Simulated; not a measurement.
hypothetical Ga (diamond)

```
CELL_PARAMETERS angstrom
      0.00000     2.94216     2.94216
      2.94216     0.00000     2.94216
      2.94216     2.94216     0.00000
ATOMIC_POSITIONS crystal
  Ga 0.75000 0.75000 0.75000
  Ga 0.50000 0.50000 0.50000
```

Grid over V/V₀ and (c/a)/(c/a)₀, subscript 0 meaning the relaxed cell; the conventional c axis lies along z; no internal relaxation.

These are PBE (plane waves to 420 eV, PAW, scalar-relativistic) values and carry that method's errors. k mesh 14×14×14 (Γ-centred), Fermi-Dirac smearing 0.05 eV. Stress and pressure are positive under compression. With partly filled bands, the response to shear is sensitive to the k mesh, so small differences along c/a are uncertain. Ga was placed on the diamond prototype; in this space group it isn't among the measured cells at hand, so it is a hypothetical phase, unless it forms under other conditions. Ga was relaxed with its symmetry unable to fall, and the cubic cell is mechanically unstable: at fixed volume, changing c/a by 4% either way lowers the energy.

At one point of the scan the stress tensor (GPa) is:

```
    0.9      0.0      0.0
    0.0      0.9      0.0
    0.0      0.0      0.4
```

### Question
Which point is it?
A) V/V₀ = 0.960, (c/a)/(c/a)₀ = 1.020
B) V/V₀ = 0.980, (c/a)/(c/a)₀ = 0.980
C) V/V₀ = 0.980, (c/a)/(c/a)₀ = 1.040
D) V/V₀ = 1.000, (c/a)/(c/a)₀ = 0.960

### Answer
B, V/V₀ = 0.980, (c/a)/(c/a)₀ = 0.980

(Under strain, the slope of the energy per volume gives the stress and its curvature an elastic modulus.)
